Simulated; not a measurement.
SiSn in space group P6_222 (No. 180; Sn on 3d, Si on 3c) at seven volumes, the unnamed program at the PBE level (PAW), shape and atoms relaxed at each. One row is withheld.

```tsv
V (Å³/atom)	P (GPa)
22.800	7.00
23.552	4.24
24.304	?
25.055	0.00
25.807	-1.63
26.559	-2.99
27.310	-4.13
```

Task: Fit the shown pressures and predict the withheld one.

Result: P = (3/2)B₀(x^(7/2) − x^(5/2))[1 + (3/4)(B′ − 4)(x − 1)] with x = (V₀/V)^(2/3). Least squares on the six rows gives V₀ = 25.054 Å³/atom, B₀ = 59.0 GPa, B′ = 4.86. At V = 24.304, x = 1.0205 and P = 1.93 GPa. The run itself gave 1.95 GPa.

A made-up cell: these elements were put on the sites of a structure type; neither database checked (COD, Materials Project) lists it. Its standing as an ambient phase is unchecked. The cell was relaxed with PBE under the symmetry of its start; its stability against distortions is not shown here. Spin–orbit coupling is left out wherever it is not named.

Potentials: the later of the program's two PAW sets.
